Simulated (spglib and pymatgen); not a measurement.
Space group P-3m1 (No. 164); a = 3.5487 Å, b = 3.5487 Å, c = 5.5971 Å, α = 90.00°, β = 90.00°, γ = 120.00°

```csv
atom,site,symmetry,x,y,z
Pt,1a,-3m.,0.0000,0.0000,0.0000
S,2d,3m.,0.3333,0.6667,0.2203
```

**Question.** Do the factor-group analysis of the Γ-point phonons.

**Answer.** Point group -3m, 3 atoms in the primitive cell, 9 modes. Γ = A1g + Eg + 2A2u + 2Eu. Acoustic: A2u + Eu. IR active: A2u + Eu. Raman active: A1g + Eg. Silent: none. (Labels as in phonopy's character tables, standard setting.)

**Question.** Which tensor components does the point group allow?

**Answer.** 
* **Point group**: -3m
* **Centre of inversion**: yes
* **Chiral (Sohncke) group**: no
* **Spontaneous polarisation**: forbidden
* **Dielectric tensor**: 2 independent; non-zero ε11, ε22, ε33
* **Piezoelectric tensor**: all zero
* **Elastic tensor**: 6 independent; non-zero C11, C12, C13, C14, C22, C23, C24, C33, C44, C55, C56, C66

(Cartesian frame: a along x, b in the xy plane; Voigt indices.)

The structure is the DFT-relaxed one (GGA, GGA+U or r2SCAN) of Materials Project entry mp-762. By spglib and pymatgen, symprec 0.01 Å.
